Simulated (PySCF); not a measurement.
A molecule has these computed properties:

- highest occupied level (PBE/def2-TZVPD, PySCF; gas phase, geometry B3LYP-D3(BJ)/def2-TZVP): -6.91 eV
- mean static polarisability (PBE/def2-TZVPD, PySCF; gas phase, geometry B3LYP-D3(BJ)/def2-TZVP): 46.7 bohr³
- highest occupied level (CAM-B3LYP/def2-TZVPD, PySCF; gas phase, geometry B3LYP-D3(BJ)/def2-TZVP): -9.52 eV
- dipole moment (PBE/def2-TZVPD, PySCF; gas phase, geometry PBE-D3(BJ)/def2-TZVP): 0.00 D
- dipole moment (ωB97X/def2-TZVPD, PySCF; gas phase, geometry PBE-D3(BJ)/def2-TZVP): 0.00 D
- mean static polarisability (ωB97X/def2-TZVPD, PySCF; gas phase, geometry PBE-D3(BJ)/def2-TZVP): 45.7 bohr³
- orbital gap (PBE/def2-TZVPD, PySCF; gas phase, geometry PBE-D3(BJ)/def2-TZVP): 2.24 eV
- orbital gap (PBE/def2-TZVPD, PySCF; gas phase, geometry B3LYP-D3(BJ)/def2-TZVP): 2.22 eV
- orbital gap (ωB97X/def2-TZVPD, PySCF; gas phase, geometry PBE-D3(BJ)/def2-TZVP): 8.94 eV

Question: Which substance is it?
A) BBr2 (SMILES Br[B]Br, multiplicity 2)
B) BrHg+ (SMILES [Br][Hg+])
C) CBrF2+ (SMILES F[C+](F)Br)
D) Br2 (SMILES BrBr)

Answer: D, Br2 (SMILES BrBr). The others differ: BBr2 (SMILES Br[B]Br, multiplicity 2) has dipole moment 0.47 D (PBE/def2-TZVPD, PySCF; gas phase, geometry B3LYP-D3(BJ)/def2-TZVP) and dipole moment 0.34 D (ωB97X/def2-TZVPD, PySCF; gas phase, geometry B3LYP-D3(BJ)/def2-TZVP); CBrF2+ (SMILES F[C+](F)Br) has highest occupied level -14.91 eV (PBE/def2-TZVPD, PySCF; gas phase, geometry B3LYP-D3(BJ)/def2-SVP) and mean static polarisability 31.4 bohr³ (PBE/def2-TZVPD, PySCF; gas phase, geometry B3LYP-D3(BJ)/def2-SVP); BrHg+ (SMILES [Br][Hg+]) has highest occupied level -13.20 eV (PBE/def2-TZVPD, PySCF; gas phase, geometry r2SCAN-D4/def2-TZVP) and orbital gap 7.54 eV (ωB97X/def2-TZVPD, PySCF; gas phase, geometry r2SCAN-D4/def2-TZVP).
